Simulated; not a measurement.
Level of theory: DFT PBE, scalar-relativistic, plane waves, PAW. Settings: cutoff 420 eV, Γ-centred meshes spaced at most about 0.3 Å⁻¹ (2π included), Gaussian smearing. No spin polarisation.

Temperature and zero-point effects are left out. Both are relaxed sheets, periodic along a and b.

Compare these two cells of Li2Pt, each relaxed at this level.

A.

```cif
data_structure
_symmetry_space_group_name_H-M 'P 1'
_symmetry_Int_Tables_number 1
_cell_length_a 4.4721
_cell_length_b 4.4721
_cell_length_c 25.4451
_cell_angle_alpha 90.000
_cell_angle_beta 90.000
_cell_angle_gamma 90.196
_cell_volume 508.89
loop_
_atom_site_label
_atom_site_type_symbol
_atom_site_fract_x
_atom_site_fract_y
_atom_site_fract_z
_atom_site_occupancy
Li1 Li 0.12745 0.62714 0.27798 1
Li2 Li 0.62714 0.12745 0.27798 1
Pt1 Pt 0.62764 0.62764 0.31214 1
```

B.

```cif
data_structure
_symmetry_space_group_name_H-M 'P 1'
_symmetry_Int_Tables_number 1
_cell_length_a 4.2541
_cell_length_b 4.2541
_cell_length_c 26.4610
_cell_angle_alpha 90.000
_cell_angle_beta 90.000
_cell_angle_gamma 120.000
_cell_volume 414.73
loop_
_atom_site_label
_atom_site_type_symbol
_atom_site_fract_x
_atom_site_fract_y
_atom_site_fract_z
_atom_site_occupancy
Li1 Li 0.33333 0.66667 0.31926 1
Li2 Li 0.66667 0.33333 0.31926 1
Pt1 Pt 0.00000 0.00000 0.29361 1
```

Question: Which is lower in energy, and by how much?

Answer: B is lower, by 127 meV/atom. A has layer group cmm2 (No. 26), 6.7 Å²/atom and a gap of 1.29 eV on its mesh; B has layer group p6mm (No. 77), 5.2 Å²/atom and a gap of 1.40 eV. Counting all near atoms (those within 1.25 times the shortest distance at each site), A has Li 2, Pt 4 and B has Li 6, Pt 6. Even the lower one lies +0.17 eV/atom against the reference forms of the elements (uncorrected), so neither is stable at this level. In A, Li at height 0.00 Å has 2 Pt at 2.40 Å; Pt at height 0.87 Å has 4 Li at 2.40 Å. In B, Li at height 0.68 Å has 3 Li at 2.46 Å and 3 Pt at 2.55 Å; Pt at height 0.00 Å has 6 Li at 2.55 Å. 

These runs have no spin–orbit coupling, which can matter for Pt. Kohn–Sham gaps at this level usually fall short of measured ones. Cells relaxed within their symmetry can be saddle points.
